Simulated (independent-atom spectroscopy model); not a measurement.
# X-ray reflectivity of CeO₂ / InP

Calculated: specular X-ray reflectivity by Parratt recursion with Névot-Croce roughness and Henke factors; no beam divergence or background; θ is the grazing angle of incidence, not 2θ. Photon energy 8047.8 eV; layers from the top.

| layer | density (g/cm³) | thickness (nm) | roughness of its top (nm) |
| --- | --- | --- | --- |
| CeO₂ | 6.3 | 10 | 0.12 |
| InP | 4.81 | substrate | 0.48 |

| θ (°) | log₁₀ R |
| --- | --- |
| 0.1 | -0.04 |
| 0.15 | -0.06 |
| 0.2 | -0.09 |
| 0.25 | -0.14 |
| 0.3 | -0.29 |
| 0.35 | -0.61 |
| 0.4 | -0.94 |
| 0.45 | -1.31 |
| 0.5 | -1.71 |
| 0.55 | -2.05 |
| 0.6 | -2.20 |
| 0.65 | -2.24 |
| 0.7 | -2.28 |
| 0.75 | -2.38 |
| 0.8 | -2.53 |
| 0.85 | -2.73 |
| 0.9 | -2.95 |
| 0.95 | -3.12 |
| 1 | -3.18 |
| 1.05 | -3.17 |
| 1.1 | -3.17 |
| 1.15 | -3.21 |
| 1.2 | -3.29 |
| 1.25 | -3.43 |
| 1.3 | -3.59 |
| 1.35 | -3.73 |
| 1.4 | -3.80 |
| 1.45 | -3.80 |
| 1.5 | -3.79 |
| 1.55 | -3.79 |
| 1.6 | -3.84 |
| 1.65 | -3.92 |
| 1.7 | -4.03 |
| 1.75 | -4.15 |
| 1.8 | -4.24 |
| 1.85 | -4.27 |
| 1.9 | -4.27 |
| 1.95 | -4.26 |
| 2 | -4.28 |
| 2.05 | -4.32 |
| 2.1 | -4.40 |
| 2.15 | -4.49 |
| 2.2 | -4.57 |
| 2.25 | -4.62 |
| 2.3 | -4.65 |
| 2.35 | -4.65 |
| 2.4 | -4.66 |
| 2.45 | -4.68 |
| 2.5 | -4.72 |
| 2.55 | -4.79 |

The reflectivity stays below one half from 0.35° on. Away from its ends the grid shows no minima deeper than 0.02 in log₁₀ R, and log₁₀ R is -4.8 at 2.55°.
